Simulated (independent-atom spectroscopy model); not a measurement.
## Electron backscattering and penetration of Ca₅P₈

Material: Ca₅P₈, density 2.54 g/cm³ (from a DFT-relaxed cell). Simulated by single-scattering Monte Carlo in a thick homogeneous target (6000 tracks per energy, so values carry statistical noise): Dirac partial-wave elastic cross sections of free atoms and continuous slowing down by the Joy-Luo formula, without straggling or secondary electrons. Tracks are followed down to 3 % of the beam energy or 100 eV, whichever is larger.

Input settings:

```yaml
task: "sem"
elements: ["Ca", "P"]
counts: [5, 8]
density: 2.54   # g/cm^3
beam_energy: [5, 7, 25]   # keV
tilt: 0   # deg
```

Beam tilt 0° from the normal.

| beam (keV) | backscatter coefficient | mean exit energy / beam energy | depth holding 99 % of tracks (nm) | median deposition depth (nm) | radius holding 90 % of exits (nm) |
| --- | --- | --- | --- | --- | --- |
| 5 | 0.20 | 0.64 | 340 | 110 | 200 |
| 7 | 0.21 | 0.64 | 580 | 200 | 330 |
| 25 | 0.20 | 0.64 | 5000 | 1800 | 3100 |

Run: 1.7 s of CPU time on 1 thread of Intel(R) Xeon(R) Processor @ 2.60GHz (shared host), peak memory 0.87 GiB.
